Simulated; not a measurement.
SnSb:
Space group Fm-3m (No. 225); a = b = c = 6.188 Å, α = β = γ = 90.00°

| atom | site | symmetry | x | y | z |
|---|---|---|---|---|---|
| Sn | 4a | m-3m | 0.0000 | 0.0000 | 0.0000 |
| Sb | 4b | m-3m | 0.5000 | 0.5000 | 0.5000 |
(The calculation used a cell of 2 atoms; values per cell refer to that cell.)

Relaxed with PBE.

Q: Which orbitals make up the states near the Fermi level at the PBE level (PAW)?

A: Within 0.5 eV of the Fermi level: Sb 5p 55 %, Sn 5p 28 %, Sn 5s 12 %. Projections are on Löwdin-orthogonalised atomic valence shells; empty p or d shells of many metals are not among them.

Q: Tabulate the density of states.

A: States/eV per cell of 2 atoms, in 0.25 eV bins, energy from the Fermi level.

```tsv
E (eV)	total	Sb 5p	Sn 5p	Sn 5s
-7.85	0.10	0.04	0.00	0.06
-7.60	0.44	0.15	0.01	0.25
-7.35	0.78	0.24	0.02	0.47
-7.10	1.27	0.34	0.04	0.80
-6.85	1.10	0.27	0.04	0.67
-6.60	0.83	0.19	0.04	0.46
-6.35	0.71	0.15	0.04	0.38
-6.10	0.62	0.13	0.03	0.32
-5.85	0.55	0.11	0.03	0.28
-5.60	0.44	0.08	0.02	0.21
-5.35	0.28	0.06	0.02	0.12
-5.10	0.22	0.05	0.01	0.09
-4.85	0.27	0.08	0.06	0.07
-4.60	0.43	0.17	0.15	0.07
-4.35	0.53	0.23	0.20	0.06
-4.10	0.64	0.29	0.26	0.05
-3.85	0.68	0.32	0.28	0.05
-3.60	0.79	0.39	0.33	0.05
-3.35	0.89	0.45	0.37	0.04
-3.10	1.01	0.51	0.41	0.04
-2.85	1.25	0.66	0.51	0.04
-2.60	1.41	0.76	0.57	0.04
-2.35	1.36	0.74	0.54	0.05
-2.10	1.37	0.74	0.52	0.05
-1.85	1.34	0.73	0.50	0.06
-1.60	1.33	0.73	0.48	0.06
-1.35	1.33	0.73	0.46	0.07
-1.10	1.32	0.74	0.44	0.08
-0.85	1.33	0.75	0.42	0.08
-0.60	1.29	0.75	0.38	0.09
-0.35	1.25	0.75	0.33	0.09
-0.10	0.98	0.55	0.27	0.10
0.15	0.87	0.42	0.27	0.13
0.40	1.25	0.65	0.34	0.19
0.65	1.01	0.53	0.26	0.16
0.90	0.61	0.29	0.17	0.10
1.15	0.26	0.07	0.15	0.02
1.40	0.72	0.10	0.53	0.02
1.65	1.15	0.18	0.79	0.03
1.90	1.28	0.24	0.82	0.04
2.15	1.12	0.27	0.66	0.05
2.40	1.03	0.29	0.56	0.05
2.65	1.01	0.30	0.52	0.05
2.90	1.13	0.32	0.50	0.05
3.15	1.23	0.33	0.49	0.05
3.40	1.41	0.36	0.51	0.05
3.65	1.48	0.37	0.52	0.05
3.90	1.16	0.32	0.43	0.04
4.15	1.33	0.37	0.48	0.04
4.40	1.88	0.50	0.65	0.04
4.65	1.52	0.41	0.52	0.03
```

The workflow started from an entry of the Crystallography Open Database (COD), which files this formula under 2 space groups. Whether it is the stable phase at ambient conditions was not checked. The PBE relaxation kept the symmetry of its start; whether a distortion lowers the energy is not shown. Spin–orbit coupling is left out wherever it is not named.

Potentials: the later of the program's two PAW sets.
